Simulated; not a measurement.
Relaxed HgS (cinnabar type, space group P3_221):

```xyz
6
Lattice="4.4649 0.0000 0.0000 -2.2325 3.8667 0.0000 0.0000 0.0000 9.7582" Properties=species:S:1:pos:R:3 pbc="T T T"
Hg     3.4345     0.0000     6.5055
Hg    -1.7172     2.9743     3.2527
Hg     0.5152     0.8924     0.0000
S      1.9953     0.0000     1.6264
S     -0.9976     1.7280     8.1319
S      1.2348     2.1388     4.8791
```

Method: PBE (plane waves to 420 eV, PAW, scalar-relativistic). k mesh 7×7×3 (Γ-centred), Fermi-Dirac smearing 0.05 eV. HgS was relaxed with its symmetry unable to fall. Spin-orbit coupling is left out, though Hg is heavy. The relaxed volume of HgS is well above the measured one; the method has no dispersion term.

One atom of the cell was then moved (with its periodic images), all else fixed, and the forces (eV/Å) came out as:

```tsv
atom	Fx	Fy	Fz
Hg1	-0.007	-0.030	-0.074
Hg2	-0.080	-0.176	0.294
Hg3	0.794	-0.351	0.771
S4	-0.642	0.533	-1.121
S5	-0.052	0.017	0.038
S6	-0.012	0.007	0.093
```

Problem. Which atom was moved, and by which vector (Å)?

Solution. S4, by (0.12, -0.07, 0.13), 0.19 Å in all.

(For displaced atoms, the force is minus the slope of the energy, and its curvature is a force constant, which sets phonon frequencies.)
